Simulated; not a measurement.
Ac2S (antifluorite structure)

Level of theory: DFT, LDA, scalar-relativistic, no spin polarisation; plane waves to 600 eV with PAW datasets, Γ-centred 8×8×8 mesh, 0.05 eV Gaussian smearing; PAW files: the program's generated set soft_2.

```
Ac S
1.0
     0.00000    3.58802    3.58802
     3.58802    0.00000    3.58802
     3.58802    3.58802    0.00000
Ac S
2 1
Cartesian
  1.7940 1.7940 1.7940
  5.3820 5.3820 5.3820
  0.0000 0.0000 0.0000
```

The cell came from substitution into a structure type; whether the compound takes it is for experiment to say.

The cell above was scaled in volume, its shape and atoms being fixed by the lattice's symmetry. Energies are counted from the cell above.

```tsv
V (Å³/atom)	ΔE (meV/atom)	P from the stress (GPa)
29.563	9.24	2.46
30.179	2.24	1.18
30.794	0.00	0.01
31.410	2.05	-1.03
32.026	7.91	-1.97
```

Task: Do the energies and the pressures agree? Compare −ΔE/ΔV between neighbouring points (1 meV/Å³ = 0.1602 GPa) with the mean of their pressures.

Result: 
```
interval (Å³/atom)  −ΔE/ΔV (GPa)  mean P (GPa)
    29.56 to 30.18           1.8           1.8
    30.18 to 30.79           0.6           0.6
    30.79 to 31.41          -0.5          -0.5
    31.41 to 32.03          -1.5          -1.5
```
They differ by 0.03 GPa at most.

Task: What do the two routes give for V0, B0 and B0′?

Result: A third-order Birch–Murnaghan fit of the energies: V0 = 30.80 Å³/atom, B0 = 55 GPa, B0′ = 4.5. A polynomial of P in ln V, with B = −dP/d ln V at P = 0: V0 = 30.80 Å³/atom, B0 = 55 GPa, B0′ = 4.3.

B0·V0 = 55.5 GPa × 30.80 Å³ = 10.67 eV/atom sets the scale: near the minimum ΔE ≈ ½ B0 V0 x², with x = V/V0 − 1, and a pressure of 0.6 GPa squeezes the volume by about 1 %. At the ends of the curve: x = −4.0 % predicts 8.6 meV/atom and the run gives 9.2; x = +4.0 % predicts 8.5 meV/atom and the run gives 7.9. The curve is steeper than the parabola on the compressed side and flatter on the expanded side: the bulk modulus rises with pressure.

Scalar-relativistic only: spin–orbit splittings of the heavy atoms' levels are missing. The run is a metal.

Timing: 5 of the runs behind this (LDA single point; inputs of 3 atoms) took 3.7 to 20 s of wall time each (median 4 s), on 4 threads (processor not recorded). The program was a development build.
